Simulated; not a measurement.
Consider the following.

PbS:
Space group Pnma (No. 62); a = 12.016 Å, b = 4.206 Å, c = 4.351 Å, α = β = γ = 90.00°

| atom | site | symmetry | x | y | z |
|---|---|---|---|---|---|
| Pb | 4c | .m. | 0.3722 | 0.2500 | 0.3185 |
| S | 4c | .m. | 0.1443 | 0.2500 | 0.3936 |

This is the r²SCAN+D4-relaxed structure.

**Question.** All from plane-wave PAW r²SCAN+D4, unless another level is named. Predict the Bader charges.

**Answer.** Pb +1.03, S -1.03 e.

The workflow started from a Materials Project entry (that database holds measured and hypothetical structures alike); the Crystallography Open Database copy checked does not list it. It is not the phase usual at ambient conditions (space group No. 225). The cell was relaxed with r²SCAN+D4 under the symmetry of its start; its stability against distortions is not shown here. Spin–orbit coupling is left out wherever it is not named.

Potentials: the later of the program's two PAW sets.
